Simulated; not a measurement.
MoIr:
```yaml
crystal:
  lattice:
    - [2.73566, 0.00000, 0.00000]
    - [0.00000, 2.73566, 0.00000]
    - [0.00000, 0.00000, 3.88330]
  atoms:
    - { symbol: Ir, position: [0.00000, 0.00000, 0.00000] }
    - { symbol: Mo, position: [0.50000, 0.50000, 0.50000] }
```

Relaxed with PBEsol. Special points in fractions of this cell's reciprocal vectors: Γ (0.000, 0.000, 0.000); X (0.000, 0.500, 0.000); M (0.500, 0.500, 0.000); Z (0.000, 0.000, 0.500); R (0.000, 0.500, 0.500); A (0.500, 0.500, 0.500).

List the band energies nearest the Fermi level at these points for the unnamed program at the PBEsol level (PAW).

In eV from the Fermi level; about four levels below and three above (degenerate sets whole), none deeper than 8.9 eV; points with the same levels are listed once.

```tsv
k	below	above
Γ	-2.64 -2.64 -2.21 -0.16	0.41 2.97 3.25
X	-3.02 -2.60 -1.99 -1.03	0.11 1.47 3.34
M	-6.82 -6.75 -6.17 -6.17	1.80 1.86 2.98 2.98
Z	-2.57 -1.41 -1.41 -0.60	0.13 0.77 0.77
R	-3.36 -2.92 -2.61 -1.82	0.15 0.86 1.76
A	-4.04 -4.04 -2.96 -2.96 -1.59	1.01 1.81 4.78
```

Space group P4/mmm (L1₀ or tetragonal B2). The start of the workflow was typed in or built on a structure type; neither database checked (COD, Materials Project) lists it. COD files the formula under space group No. 51. Whether it is the stable phase at ambient conditions was not checked. The cell was relaxed with PBEsol under the symmetry of its start; its stability against distortions is not shown here. No spin polarisation was allowed. Scalar-relativistic: spin–orbit coupling is off unless named, which matters more the heavier the elements.

Potentials: the earlier of the program's two PAW sets. The files were generated under PBE; for other functionals the program regenerates the frozen cores, and for LDA and PBEsol the local potential too.
